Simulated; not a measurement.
With the unnamed program at the r²SCAN level (PAW), InSbO$_{4}$ in the tetragonal phase (I-4; In on 2d, Sb on 2a, O on 8g) relaxes to a = 5.870 Å, c = 7.804 Å. Sb has 4 nearest neighbours from 1.87 Å (tetrahedral); O has 2 nearest neighbours from 1.87 Å (bent). Against the elements it lies at -1.28 eV/atom, with no fitted shifts.

It is gapped at this level: 2.92 eV (indirect). The valence maximum lies at N and the conduction minimum at Γ. The electron mass is 0.47, 0.52, 0.52 mₑ (principal values). The hole mass is 3.1, 4.2, 7.5 mₑ (principal values).

The start of the workflow was typed in or built on a structure type; neither database checked (COD, Materials Project) lists it. Its standing as an ambient phase is unchecked. The r²SCAN relaxation kept the symmetry of its start; whether a distortion lowers the energy is not shown. The volume moved by 22 % from the start of the relaxation. The references are the lowest solids computed at this level, not always the standard phases (solids in place of the gases). Scalar-relativistic: spin–orbit coupling is off unless named, which matters more the heavier the elements.

Potentials: the earlier of the program's two PAW sets. The files were generated under PBE; for other functionals the program regenerates the frozen cores, and for LDA and PBEsol the local potential too.
